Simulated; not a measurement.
Method: PBE, with U_eff = 2.81 eV on Ag d (all-electron-ortho-atomic projectors), no spin polarisation; PAW, plane waves to 420 eV, 8×8×8 Γ-centred mesh, fermi-dirac occupations (width 0.072 eV), atoms fixed.

Computed maps in the lattice plane spanned by b (left to right, 5.31 Å, 16 points from zero) and c (bottom to top, 5.31 Å, 16 points from zero), 60° apart, at height 0.625 along a. The fields are smooth PAW ones with compensation charges, not the true ones near nuclei.

Valence density. Digits on a logarithmic scale: 0 up to 0.03 e/Å³, each further digit a factor of 1.6, 9 from 1.3 e/Å³ up:
```
4433334456788765
6544344566666666
8875445788765567
9998656899986568
9999866899998668
9999976799999767
8999986689999866
6899986568999865
4578876556788754
3445666666666544
3334456788765443
3333346899986433
3333345899998543
3343334799999743
3333334589999854
3333333468999864
```

ELF. Ten even steps from '0' (0.14) to '9' (0.87):
```
0000000000122100
0000000000000000
2210000122100001
5552000255520002
5885200258852002
5898510158985101
2588520025885200
0255520002555200
0012210000122100
0000000000000000
0000000122100000
0000000255520000
0000000258852000
0000000158985100
0000000025885200
0000000002555200
```

The cell is Ag2Pd. Which atoms lie within 0.2 Å of this plane, and where (fractions of b and c)?

Ag at (0.62, 0.62), Ag at (0.62, 0.12), Ag at (0.12, 0.62). The whole cell:
```
Ag Pd
1.0
     0.00000    3.75470    3.75470
     3.75470    0.00000    3.75470
     3.75470    3.75470    0.00000
Ag Pd
4 2
Cartesian
  4.6934 4.6934 4.6934
  4.6934 2.8160 2.8160
  2.8160 2.8160 4.6934
  2.8160 4.6934 2.8160
  0.0000 0.0000 0.0000
  1.8774 1.8774 1.8774
```

Origin: a known structure type with other elements, at an estimated volume, so it need not be a known compound. Caveats: a Hubbard term without moments, so a magnetic state may lie lower.

Cost: the run behind this (6 atoms in its input) took 46 s of wall time on one thread (processor not recorded). The program was a development build.
